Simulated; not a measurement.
BeO (wurtzite, P6_3mc), PBEsol in a plane-wave PAW code. The conduction-band minimum lies at Γ, with 1 equivalent valley. Second derivatives d²E/dk² of the lowest band at one valley (eV·Å²), along Cartesian directions:

```json
[
 {"direction": "[100]", "d²E/dk²": "12.44"},
 {"direction": "[010]", "d²E/dk²": "12.44"},
 {"direction": "[001]", "d²E/dk²": "14.14"},
 {"direction": "[110]", "d²E/dk²": "12.44"},
 {"direction": "[101]", "d²E/dk²": "13.29"},
 {"direction": "[011]", "d²E/dk²": "13.29"}
]
```

**Question.** Find the principal effective masses, the density-of-states mass and the conductivity mass.

**Answer.** Off-diagonal terms follow from H_xy = H[110] − (H_xx + H_yy)/2, and m*/mₑ = 7.620 eV·Å² over each eigenvalue: 0.54, 0.61, 0.61. One valley's DOS mass (m₁m₂m₃)^(1/3) = 0.59, conductivity mass 3/(Σ 1/mᵢ) = 0.59 mₑ.

**Question.** What effective density of states Nc follows at 300 K for parabolic valleys?

**Answer.** Nc = 2.509e19 × 1 × (0.59)^(3/2) ≈ 1.1e19 cm⁻³.

**Question.** With the computed static dielectric constant 7.09 (mean of the diagonal), estimate a hydrogenic donor's binding energy and radius.

**Answer.** E = 13.606 eV × 0.59/7.09² ≈ 160 meV; a = 0.529 Å × ε/m* ≈ 6.4 Å. Semilocal masses tend to be too small where the gap is.

Symmetry was held in the PBEsol relaxation; phonons on a q-mesh show no instability.

Potentials: the earlier of the program's two PAW sets. The files were generated under PBE; for other functionals the program regenerates the frozen cores, and for LDA and PBEsol the local potential too.
